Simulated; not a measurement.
Each is relaxed and computed with DFT-r²SCAN with PAW potentials. Which is the only one with a gap?
(A) Cr2Rh2C, R-3m (Cr on 6c, Rh on 6c, C on 3a)
(B) MnCl2, R-3m (Mn on 3a, Cl on 6c)
(C) MnSi, P2_13 (Mn on 4a, Si on 4a)
(D) MnGe2, I4/mcm (Mn on 4a, Ge on 8h)

B, MnCl2, R-3m (Mn on 3a, Cl on 6c). MnCl2: gap 2.84 eV (indirect); Cr2Rh2C: metal; MnSi: metal; MnGe2: metal. Spin orders computed, not proven ground states: MnCl2, R-3m (Mn on 3a, Cl on 6c) ferromagnetic; MnSi, P2_13 (Mn on 4a, Si on 4a) ferromagnetic; MnGe2, I4/mcm (Mn on 4a, Ge on 8h) ferromagnetic. Standing as an ambient phase not checked: MnCl2, R-3m (Mn on 3a, Cl on 6c); Cr2Rh2C, R-3m (Cr on 6c, Rh on 6c, C on 3a); MnGe2, I4/mcm (Mn on 4a, Ge on 8h). Weakly bound layers, chains or molecules computed without a dispersion correction, so cells and soft constants are ill determined: MnCl2, R-3m (Mn on 3a, Cl on 6c). All cells were relaxed under the symmetry of their starts (and spin orders); stability against distortions was not tested throughout. Rows with no word on spin ran without spin polarisation. Scalar-relativistic: spin–orbit coupling is off unless named, which matters more the heavier the elements.

Potentials: the later of the program's two PAW sets.
